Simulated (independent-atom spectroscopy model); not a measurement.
ErSi₂: ion backscattering

Material: ErSi₂, density 6.622 g/cm³ (from a DFT-relaxed cell). Simulated ion backscattering from a thin film (Rutherford cross sections with L'Ecuyer screening, mean atomic weights, no energy loss or resonances); ideal resolution, and atoms about as light as the ion give no peak.

Conditions: 2 MeV ⁴He ions, scattering angle 120°.

| energy (keV) | assignment | relative intensity | kinematic factor | cross section (b/sr) |
| --- | --- | --- | --- | --- |
| 1300 | Si | 8.4 | 0.6500 | 0.440 |
| 1861 | Er | 100.0 | 0.9307 | 10.5 |

Task: How do the shares of the listed intensity compare with the atomic fractions?

Result: Er: 92.3 % of the intensity, 33.3 % of the atoms; Si: 7.7 % of the intensity, 66.7 % of the atoms. The Rutherford cross section grows roughly as Z².
